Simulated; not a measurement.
Cu2SiSe3, in the lowest among the structures calculated here: Cc (No. 9), mS24; a = 6.633 Å, b = 11.627 Å, c = 6.658 Å, α = γ = 90.00°, β = 108.74°; Si 4a (0.029, 0.085, 0.024); Cu 4a (0.013, 0.244, 0.503); Cu 4a (0.003, 0.586, 0.500); Se 4a (0.390, 0.086, 0.124); Se 4a (0.390, 0.745, 0.129); Se 4a (0.388, 0.420, 0.142). These are PBEsol (plane waves to 420 eV, PAW, scalar-relativistic) values and carry that method's errors. Element references, the lowest calculated here: Se (P3₁21), Si (Fd-3m), Cu (Fm-3m).

Task: What formation energy of this Cc form of Cu2SiSe3 from the elements does PBEsol give?

Result: -0.27 eV/atom.

Static energies, no anion corrections, no zero-point energy. Values are rounded to 0.01 eV/atom. The compounds carry no spin polarisation.
